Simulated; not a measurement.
An input:

Input:
```yaml
crystal:
  lattice:
    - [4.0121024557, 0.0, 0.0]
    - [-2.0060512278, 3.4745826492, 0.0]
    - [0.0, 0.0, 4.8695358813]
  atoms:
    - { symbol: Ga, position: [0.6666666667, 0.3333333333, 0.3592519313] }
    - { symbol: Ga, position: [0.3333333333, 0.6666666667, 0.6407480687] }
    - { symbol: Ga, position: [0.0, 0.0, 0.0] }
    - { symbol: Ni, position: [0.6666666667, 0.3333333333, 0.8576076634] }
    - { symbol: Ni, position: [0.3333333333, 0.6666666667, 0.1423923366] }
kpoints:
  mp_grid: { grid: [12, 12, 9] }
hamiltonian:
  xc: r2scan
  pseudopotentials: { kind: paw }
scf:
  occupations: { method: gaussian, width: 0.1 }
relax:
  f_tol: 0.01
  max_steps: 60
  cell: { stress_tol: 0.015 }
output: { eigenvalues: true }
```

**Question.** How many symmetry operations and irreducible k-points will the run report?

**Answer.** 12 operations, 143 of 1296 k-points.

**Question.** With a cutoff of 500 eV, how many plane waves at Γ?

**Answer.** 1751.

It took very roughly 2.5 core-minutes on shared server cores.

Space group P-3m1 (La2O3 or Ni2Al3 type). The workflow started from a Materials Project entry (that database holds measured and hypothetical structures alike); the Crystallography Open Database files this formula in space group No. 164, but the cells were not matched. Its standing as an ambient phase is unchecked. The r²SCAN relaxation kept the symmetry of its start; whether a distortion lowers the energy is not shown. The run is not spin-polarised.

Potentials: the later of the program's two PAW sets.

The program is a plane-wave DFT code.
